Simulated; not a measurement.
A starting guess for AlMo₂N:

```xyz
8
Lattice="2.8393 0.0000 0.0000 -1.4196 2.4589 0.0000 0.0000 0.0000 12.7271" Properties=species:S:1:pos:R:3 pbc="T T T"
Al     0.0000     1.6393     9.5454
Al     1.4196     0.8196     3.1818
Mo     0.0000     1.6393     1.0945
Mo     1.4196     0.8196     7.4581
Mo     1.4196     0.8196    11.6326
Mo     0.0000     1.6393     5.2690
N      0.0000     0.0000     0.0000
N      0.0000     0.0000     6.3636
```

Spin-polarised; directions of the starting spins, atom by atom: 0 0 ↑ ↑ ↑ ↑ 0 0.

Q: What pressure and largest force component does plane-wave PAW r²SCAN find here?

A: 64.8 GPa and 3.90 eV/Å.

Q: Cell and atoms are relaxed under the start's symmetry. What changes?

A: The volume grows by 14.5 % and the energy changes by -473 meV/atom; space group P6_3/mmc. Structure at the end of this first relaxation, on a coarse k-mesh:
```xyz
8
Lattice="2.8338 0.0000 0.0000 -1.4169 2.4541 0.0000 0.0000 0.0000 14.6301" Properties=species:S:1:pos:R:3 pbc="T T T"
Al     0.0000     1.6361    10.9726
Al     1.4169     0.8180     3.6575
Mo     0.0000     1.6361     1.4069
Mo     1.4169     0.8180     8.7220
Mo     1.4169     0.8180    13.2232
Mo     0.0000     1.6361     5.9082
N      0.0000     0.0000     0.0000
N      0.0000     0.0000     7.3151
```

The start of the workflow was typed in or built on a structure type; neither database checked (COD, Materials Project) lists it. Its standing as an ambient phase is unchecked. Symmetry was held in the r²SCAN relaxation; its stability against distortions is not shown here. The Mo moments, started at 2 μB each, shrank to about 0.14 μB each in this relaxation (0.60 μB per cell in total); other magnetic states were not ruled out.

Potentials: the earlier of the program's two PAW sets. The files were generated under PBE; for other functionals the program regenerates the frozen cores, and for LDA and PBEsol the local potential too.
